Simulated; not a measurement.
CsGeI$_{3}$ in space group R3m (No. 160; I on 9b, Cs on 3a, Ge on 3a) at seven volumes, PBE (plane waves, PAW), shape and atoms relaxed at each. One row is withheld.

```csv
V (Å³/atom),P (GPa)
41.272,1.06
42.633,0.61
43.993,0.27
45.354,0.00
46.715,-0.21
48.075,-0.26
49.436,?
```

### Question
Fit the shown pressures and predict the withheld one.

### Answer
P = (3/2)B₀(x^(7/2) − x^(5/2))[1 + (3/4)(B′ − 4)(x − 1)] with x = (V₀/V)^(2/3). Least squares on the six rows gives V₀ = 45.375 Å³/atom, B₀ = 6.9 GPa, B′ = 11.10. At V = 49.436, x = 0.9445 and P = -0.35 GPa. The run itself gave -0.36 GPa.

The workflow started from an entry of the Crystallography Open Database (COD, 293 K). Whether it is the stable phase at ambient conditions was not checked. The PBE relaxation kept the symmetry of its start; its stability against distortions is not shown here. Spin–orbit coupling is left out wherever it is not named.

Potentials: the later of the program's two PAW sets.
